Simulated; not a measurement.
Input file:

```yaml
crystal:
  lattice:
    - [1.5487280567, -2.5908380242, 0.0]
    - [1.5487280567, 2.5908380242, 0.0]
    - [0.0, 0.0, 9.8397757836]
  atoms:
    - { symbol: In, position: [0.0, 0.0, 0.0] }
    - { symbol: Ru, position: [0.5, 0.5, 0.742871] }
    - { symbol: Ru, position: [0.0, 0.0, 0.5] }
    - { symbol: Ru, position: [0.5, 0.5, 0.257129] }
basis:
  ecutwfc: 420
kpoints:
  mp_grid: { grid: [16, 16, 4] }
hamiltonian:
  xc: pbe
scf:
  occupations: { method: gaussian, width: 0.1 }
output:
  forces: true
  stress: true
  eigenvalues: true
```

It can be run as
```bash
dft run input.yaml --threads 1 --pin off --backend cpu --events-out ev --progress --plain --runs-dir out  # memory cap (--max-ram) not shown
```

Computed with DFT PBE, scalar-relativistic, plane waves, PAW.

Part of what the program printed, abridged (final results; tables in files aren't shown):

```
SCF 1 converged in 8 iterations: F = -23229.891834 eV  dr2 = 9.94e-9
SCF converged after 8 iterations
Free energy (F): -23229.891834 eV
Harris-Foulkes:  -23229.891834 eV  (|F-HF|=7.56e-9)
Internal energy: -23229.833304 eV  (E = F + TS)
E sigma→0 (E₀):  -23229.862569 eV
Entropy (-TS):   -0.058530 eV (-14.632 meV/atom)
Fermi energy:    14.526761 eV
--- Per-component energies (eV) ---
  E_band       = -513.819306
  E_kinetic    = 1763.968113
  E_local      = -6071.964432  (includes V_loc(G=0)·N_el)
  E_nonlocal   = 1401.294491
  E_hartree    = 2082.010537
  E_xc         = -775.541803
  E_vxc        = -801.380861  (∫ρ·V_xc dr)
  E_paw        = -14538.039402  (= ΣΔE_a)
  E_vpaw       = -969.758678  (= ΣTr[D̂ρ^β])
  E_aug_tail   = -0.000510  (compensation charges beyond the density's cutoff)
  E_ewald      = -7091.560299
  E_smearing   = -0.058530  (= −TS)
--- Forces (eV/Å), atoms counted from 1 ---
  atom   1  In     0.00000000     0.00000000     0.00000000
  atom   2  Ru     0.00000000     0.00000000    -0.80978414
  atom   3  Ru     0.00000000     0.00000000     0.00000000
  atom   4  Ru     0.00000000     0.00000000     0.80978414
--- Stress (GPa, compression-positive) ---
      -27.954121       0.000000       0.000000
        0.000000     -22.139590       0.000000
        0.000000       0.000000     -29.388696
  P = ⅓ Tr σ = -26.4941 GPa (-264.941 kbar)
--- Band table (eV; the first three rows and the last of 219) ---
  k-point 0: bands = ["-58.0088", "-57.7754", "-57.7737", "-28.0447", "-27.8646", "-27.7768", "-27.6864", "-27.6764", "-27.6651", "-27.6243", "-27.6238", "-27.6235", "-0.3167", "-0.3150", "-0.1773", "0.2056", "0.2263", "5.4497", "9.4370", "9.5750", "10.8085", "12.1288", "12.5006", "12.7631", "13.1190", "13.2505", "13.4372", "13.4375", "13.5589", "13.7641", "14.3061", "14.3250", "14.5644", "14.6277", "14.8860", "15.5881", "18.1451"]
  k-point 1: bands = ["-58.0088", "-57.7754", "-57.7737", "-28.0447", "-27.8646", "-27.7767", "-27.6862", "-27.6763", "-27.6651", "-27.6243", "-27.6240", "-27.6235", "-0.3167", "-0.3150", "-0.1773", "0.2057", "0.2263", "5.4592", "8.9832", "10.1616", "10.8051", "12.1078", "12.5477", "12.7624", "13.1206", "13.2355", "13.4363", "13.4425", "13.5615", "13.7569", "14.1265", "14.3030", "14.3660", "14.6367", "14.8800", "15.5579", "18.7708"]
  k-point 2: bands = ["-58.0088", "-57.7754", "-57.7737", "-28.0447", "-27.8646", "-27.7768", "-27.6860", "-27.6763", "-27.6652", "-27.6243", "-27.6242", "-27.6235", "-0.3167", "-0.3149", "-0.1773", "0.2057", "0.2263", "5.4688", "8.7905", "10.5175", "10.7958", "12.0790", "12.6264", "12.7618", "13.1222", "13.2212", "13.4353", "13.4443", "13.5934", "13.6617", "13.7561", "14.3000", "14.4081", "14.6459", "14.8735", "15.5259", "19.5057"]
  k-point 218: bands = ["-57.9842", "-57.7507", "-57.7493", "-28.0069", "-28.0043", "-27.9271", "-27.8526", "-27.8468", "-27.7386", "-27.7263", "-27.6552", "-27.6045", "-0.5188", "-0.1715", "0.1104", "0.2159", "0.3346", "10.6233", "10.7020", "10.7758", "10.9666", "11.7247", "12.0282", "12.0782", "12.6264", "13.6284", "13.9108", "14.6110", "14.8609", "15.1264", "15.1304", "15.3441", "15.5335", "15.5546", "15.6694", "18.2833", "18.8139"]
```

The calculation finished and met its thresholds.

The PBE single point behind this (4 atoms in its input) took 53 s (wall time) on one thread (processor not recorded). The program was a development build.
